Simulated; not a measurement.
Clean, relaxed (100) surface of TiAu, space group Pm-3m (No. 221) (top face towards +c; atoms held fixed, by place in the list: 1, 2, 3):

```
CELL_PARAMETERS angstrom
3.26363 0.00000 0.00000
0.00000 3.26363 0.00000
0.00000 0.00000 25.15906
ATOMIC_POSITIONS crystal
Ti 0.50000 0.50000 0.33785
Au 0.00000 0.00000 0.40271
Ti 0.50000 0.50000 0.46757
Au 0.00000 0.00000 0.52832
Ti 0.50000 0.50000 0.59941
Au 0.00000 0.00000 0.65823
```

These are results of DFT PBE, scalar-relativistic, plane waves, PAW, not measurements. Cutoff 420 eV; k points 9×9×1 on the computed 6-atom cell (Γ-centred); Gaussian smearing, width 0.10 eV; no spin polarisation. A dipole correction removes the field between periodic images along c.

The adsorption energy is E(slab + adsorbate) − E(slab) − E(free adsorbate, spin-polarised where open-shell). With the adsorbate the cell is lengthened along c to keep the vacuum.

Task: C (atom) is put at the hollow (over Ti) at (0.50, 0.50) site, one adsorbate per 10.7 Å². What structure does it relax to?

Result: E_ads = -5.31 eV. Contacts: C–Ti 1.90 Å, C–Au 2.31 Å.

```
CELL_PARAMETERS angstrom
3.26363 0.00000 0.00000
0.00000 3.26363 0.00000
0.00000 0.00000 27.15906
ATOMIC_POSITIONS crystal
Ti 0.50000 0.50000 0.31297
Au 0.00000 0.00000 0.37305
Ti 0.50000 0.50000 0.43314
Au 0.00000 0.00000 0.49279
Ti 0.50000 0.50000 0.55469
Au 0.00000 0.00000 0.62365
C 0.50000 0.50000 0.62478
```

Each end is the local minimum or symmetric point that its start leads to.

For at least one of the starts the bottom face's work function also shifts by over 0.1 eV: the slab is too thin to screen the adsorbate, so the work functions aren't converged with thickness.

Spin polarisation was left out, and a magnetic state may lie lower.

Wall times, where recorded: PBE cell relaxation (2 atoms), 4.1 s on 2 threads of AMD EPYC 9R45 (Zen 5); PBE relaxation (4 runs, 6 to 7 atoms), 49 s to 1.8 min each on one thread (processor not recorded); PBE single point, 2.5 min on 4 threads (processor not recorded). The times give a sense of scale, and aren't a controlled comparison. Some hosts were shared with other jobs. The program was a development build.
